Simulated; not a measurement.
ZnS (zinc blende, F-43m) under volume change, LDA in a plane-wave PAW code, scaled uniformly.

```
V (Å³/atom)  E − E(relaxed) (meV/atom)  P (GPa)  gap on the k-mesh (eV)
-----------  -------------------------  -------  ----------------------
16.903                               ?        ?                       ?
17.461                            20.2     6.14                    2.41
18.018                             4.8     2.82                    2.26
18.575                             0.0     0.00                    2.13
19.132                               ?        ?                       ?
19.690                            16.2    -4.43                    1.87
20.247                            34.7    -6.15                    1.74
```

Problem. Fill in the missing entries.

Solution. 
- 16.903, E − E(relaxed) (meV/atom): 48.2
- 16.903, P (GPa): 10.06
- 16.903, gap on the k-mesh (eV): 2.56
- 19.132, E − E(relaxed) (meV/atom): 4.3
- 19.132, P (GPa): -2.40
- 19.132, gap on the k-mesh (eV): 1.99

Problem. What does a third-order Birch–Murnaghan fit give for V₀, B₀ and B′?

Solution. V₀ = 18.57 Å³/atom, B₀ = 86.5 GPa, B′ = 4.4.

Problem. How does the gap respond to pressure near equilibrium?

Solution. dE_g/d ln V ≈ -4.5 eV, so dE_g/dP = −(dE_g/d ln V)/B₀ ≈ 52 meV/GPa (for the gap sampled on this mesh).

The cell was relaxed with LDA under the symmetry of its start; phonons on a q-mesh show no instability.

Potentials: the later of the program's two PAW sets.
